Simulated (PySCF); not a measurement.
**CH6FNOSi2 (SMILES F[Si@H]1N[SiH2]CO1): properties at several levels of theory**

**Molecular properties.** Dipole moment: 2.44 D (CAM-B3LYP/def2-TZVP, PySCF) [1]. Dipole moment: 2.12 D (PBE/def2-TZVP, PySCF) [1]. Highest occupied level: -9.26 eV (CAM-B3LYP/def2-TZVP, PySCF) [1]. Highest occupied level: -6.44 eV (PBE/def2-TZVP, PySCF) [1]. Mean static polarisability: 66.4 bohr³ (CAM-B3LYP/def2-TZVP, PySCF) [1]. Mean static polarisability: 70.6 bohr³ (PBE/def2-TZVP, PySCF) [1]. Orbital gap: 10.08 eV (CAM-B3LYP/def2-TZVP, PySCF) [1]. Orbital gap: 5.49 eV (PBE/def2-TZVP, PySCF) [1].

[1] gas phase, geometry PBE-D3(BJ)/def2-SVP.

Read each number with its level of theory.
